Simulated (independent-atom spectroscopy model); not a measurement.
## Ba₂Fe₂S₂OF₂: X-ray fluorescence

Material: Ba₂Fe₂S₂OF₂, density 4.913 g/cm³ (from a DFT-relaxed cell). Calculated with the Sherman equation for a thick sample under monochromatic light: primary fluorescence only, ideal detector. Only a fixed set of main lines is modelled (Kα, Kβ; from Sc Lℓ, Lη, Lα, Lβ1-4,6,15, Lγ1-3; from Gd Mα and Mβ, which are rough), and Siegbahn partners within 80 eV are merged at their weighted mean. Lines under 1 keV or 0.3 % are left out.

Input settings:

```yaml
task: "xrf"
elements: ["Ba", "Fe", "S", "O", "F"]
counts: [2, 2, 2, 1, 2]
density: 4.913   # g/cm^3
photon_energy: 17.479   # keV
incidence_angle: 45   # deg
take_off_angle: 45   # deg
```

Conditions: 17.479 keV photons, incidence 45°, take-off 45° from the surface.

| energy (keV) | assignment | relative intensity | depth (μm) |
| --- | --- | --- | --- |
| 2.307 | S Kα1,2 | 1.1 | 1.1 |
| 3.954 | Ba Lℓ | 1.2 | 3.4 |
| 4.331 | Ba Lη | 0.62 | 4.2 |
| 4.465 | Ba Lα1,2 | 41.1 | 4.5 |
| 4.827 | Ba Lβ1 | 28.9 | 5.4 |
| 4.897 | Ba Lβ3,4 | 17.4 | 5.6 |
| 4.994 | Ba Lβ6 | 0.46 | 5.8 |
| 5.157 | Ba Lβ2,15 | 9.0 | 6.3 |
| 5.531 | Ba Lγ1 | 3.2 | 3.7 |
| 5.804 | Ba Lγ2,3 | 2.3 | 3.3 |
| 6.400 | Fe Kα1,2 | 100.0 | 3.7 |
| 7.058 | Fe Kβ1,3 | 16.9 | 4.6 |

The depth is the 1/e sampling depth of each line in this geometry.

Problem. How do the shares of the listed intensity compare with the atomic fractions?

Solution. Fe: 52.6 % of the intensity, 22.2 % of the atoms; Ba: 46.9 % of the intensity, 22.2 % of the atoms; S: 0.5 % of the intensity, 22.2 % of the atoms. Excitation, fluorescence yield and absorption in the matrix differ from line to line. No peak is listed for O, F (not excited, outside the range or under the cut).
